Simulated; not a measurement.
MoN$_{2}$ (R3m), relaxed with PBE+D3(BJ) (plane waves, PAW): a = 2.9827 Å, b = 2.9827 Å, c = 13.3435 Å, α = 90.00°, β = 90.00°, γ = 120.00°.

- ΔH_f (eV/atom) = 0.48
- spin order and moments (μB) = ferromagnetic; net 0.31 per atom; largest site about 0.5

### Question
The same phase is relaxed and computed with PBEsol in the same code. What are the cell and these values now?

### Answer
a = b = 2.9715 Å, c = 13.4617 Å, α = β = 90.00°, γ = 120.00°.

- ΔH_f (eV/atom) = 0.35
- spin order and moments (μB) = ferromagnetic; net 0.29 per atom; largest site about 0.5

Spin orders computed, not proven ground states: MoN2, R3m (Mo on 3a, N on 3a, N on 3a) with PBE+D3(BJ) ferromagnetic; MoN2, R3m (Mo on 3a, N on 3a, N on 3a) with PBEsol ferromagnetic. Typed or built starts, not in the databases checked: MoN2, R3m (Mo on 3a, N on 3a, N on 3a). Weakly bound layers, chains or molecules computed without a dispersion correction, so cells and soft constants are ill determined: MoN2, R3m (Mo on 3a, N on 3a, N on 3a) with PBEsol. All cells were relaxed under the symmetry of their starts (and spin orders); stability against distortions was not tested throughout. Scalar-relativistic: spin–orbit coupling is off unless named, which matters more the heavier the elements.

Potentials: the earlier of the program's two PAW sets. The files were generated under PBE; for other functionals the program regenerates the frozen cores, and for LDA and PBEsol the local potential too.

The program is a plane-wave DFT code.

Formation energies count from the lowest solids of the elements computed at the same level, not from gases.
